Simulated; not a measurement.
Ta2CF2:
```xyz
5
Lattice="3.2070 0.0000 0.0000 -1.6035 2.7773 0.0000 0.0000 0.0000 36.0000" Properties=species:S:1:pos:R:3 pbc="T T F"
F      0.0000     1.8516    15.5114
Ta     1.6035     0.9258    16.9121
C      0.0000     0.0000    18.0000
Ta     0.0000     1.8516    19.0879
F      1.6035     0.9258    20.4886
```
Free-standing layer in the xy plane with vacuum along z and no interaction between images.

Relaxed with PBE.

**Question.** All from PBE (plane waves, PAW), unless another level is named. Give the electronic character.

**Answer.** metallic.

**Question.** Next, the gap with spin–orbit coupling?

**Answer.** none.

**Question.** Next, the work function?

**Answer.** 3.86 eV.

Space group P-3m1 (M2XT2 MXene (fcc sites)-type). The layer was typed in or built on a layer type; whether it exists free-standing was not checked. The cell was relaxed with PBE under the symmetry of its start; its stability against distortions is not shown here. No spin polarisation was allowed. Scalar-relativistic: spin–orbit coupling is off unless named, which matters more the heavier the elements.

Potentials: the later of the program's two PAW sets.
